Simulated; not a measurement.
Given:

SnO2:
```cif
data_O4Sn2
_chemical_formula_sum 'Sn2 O4'
_space_group_name_H-M_alt 'P 1'
_space_group_IT_number 1
_cell_length_a 3.54824
_cell_length_b 3.54824
_cell_length_c 5.43130
_cell_angle_alpha 90.000
_cell_angle_beta 90.000
_cell_angle_gamma 90.000
loop_
_space_group_symop_operation_xyz
  'x, y, z'
loop_
_atom_site_label
_atom_site_type_symbol
_atom_site_fract_x
_atom_site_fract_y
_atom_site_fract_z
_atom_site_occupancy
Sn1 Sn 0.00000 0.00000 0.00000 1
Sn2 Sn 0.50000 0.50000 0.50000 1
O1 O 0.00000 0.50000 0.17679 1
O2 O 0.00000 0.50000 0.67679 1
O3 O 0.50000 0.00000 0.32321 1
O4 O 0.50000 0.00000 0.82321 1
```

This is the r²SCAN-relaxed structure.

**Question.** All from r²SCAN (plane waves, PAW), unless another level is named. Predict the smallest direct gap on the standard path.

**Answer.** 1.85 eV.

**Question.** Next, the HSE06 gap on the r²SCAN cell?

**Answer.** 2.63 eV.

**Question.** And the electron effective mass with spin–orbit coupling?

**Answer.** 0.18, 0.18, 0.19 mₑ (principal values).

**Question.** Next, the conduction-band minimum?

**Answer.** at Γ.

**Question.** Give the valence-band maximum.

**Answer.** at M.

Space group P4_2/nmc. A made-up cell: these elements were put on the sites of a structure type; neither database checked (COD, Materials Project) lists it. It is not the phase usual at ambient conditions (space group No. 136). The r²SCAN relaxation kept the symmetry of its start. At this level the phase is mechanically unstable. Scalar-relativistic: spin–orbit coupling is off unless named, which matters more the heavier the elements.

Potentials: the earlier of the program's two PAW sets. The files were generated under PBE; for other functionals the program regenerates the frozen cores, and for LDA and PBEsol the local potential too.
